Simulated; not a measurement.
Here is the system:

CsPbCl₃:
```
CsPbCl3
1.0
    4.00995     2.31515     3.27498
   -4.00995     2.31515     3.27498
    0.00000    -4.63029     3.27498
Cs Pb Cl
1 1 3
Direct
  0.50000   0.50000   0.50000
  0.00000   0.00000   0.00000
  0.50000   0.99994   0.00006
  0.00006   0.50000   0.99994
  0.99994   0.00006   0.50000
```

This is the r²SCAN-relaxed structure.

Problem. All from r²SCAN in a plane-wave PAW code, unless another level is named. Predict the Bader charges.

Solution. Cs +0.91, Pb +1.32, Cl -0.74 e.

Space group Pm-3m (cubic perovskite). This is a known high-temperature phase of the composition, computed here at zero pressure and temperature. The cell was relaxed with r²SCAN under the symmetry of its start; whether a distortion lowers the energy is not shown. Scalar-relativistic: spin–orbit coupling is off unless named, which matters more the heavier the elements.

Potentials: the later of the program's two PAW sets.
